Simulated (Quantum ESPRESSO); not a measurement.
```
CELL_PARAMETERS angstrom
      0.00000     4.39253     4.26206
      4.39253     0.00000     4.26206
      4.39253     4.39253     0.00000
ATOMIC_POSITIONS crystal
  K  0.25000 0.25000 0.25000
  K  0.75000 0.75000 0.75000
  K  0.50000 0.50000 0.50000
  Ga 0.00000 0.00000 0.00000
  F  0.78130 0.21870 0.21870
  F  0.21870 0.78130 0.78130
  F  0.21870 0.78130 0.21870
  F  0.78130 0.21870 0.78130
  F  0.22075 0.22075 0.77925
  F  0.77925 0.77925 0.22075
```
The cell was made here from a computed Materials Project entry: strained by -2 % along the cube axis and by +1 % across it, atoms relaxed (PBE without dispersion, pw.x of a modified build of Quantum ESPRESSO, symmetry kept). The parent is K3GaF6 in Fm-3m; whether this form has been observed was not checked. Stability against distortions was not tested.

A lattice sum over point charges, one formal value an element (K +1, Ga +3, F -1), with no Sternheimer factor, costs far less than a self-consistent run. Taken along the main axis of each site's self-consistent tensor, it gives:

```
site                   V along that axis, point charges (a.u.)
---------------------  ---------------------------------------
K2 (atom 3)                                             -0.004
Ga (atom 4)                                             -0.006
F1 (atoms 5, 6, 7, 8)                                    0.105
F2 (atoms 9, 10)                                         0.117
```

Q: How do the values of the PAW reconstruction of the field gradient on a scalar-relativistic PBE ground state (Quantum ESPRESSO, JTH datasets) compare?

A: 
```csv
site,"Vzz, PAW (a.u.)",PAW over point charges
K2,-0.140,32
Ga,-0.202,35
F1,0.775,7.4
F2,0.799,6.8
```
  Cores are frozen. Against all-electron runs on small test molecules, this scheme's |Vzz| missed by +10 % on K, −8 % on Ga, −6 to +4 % (−29 % in KF) on F.
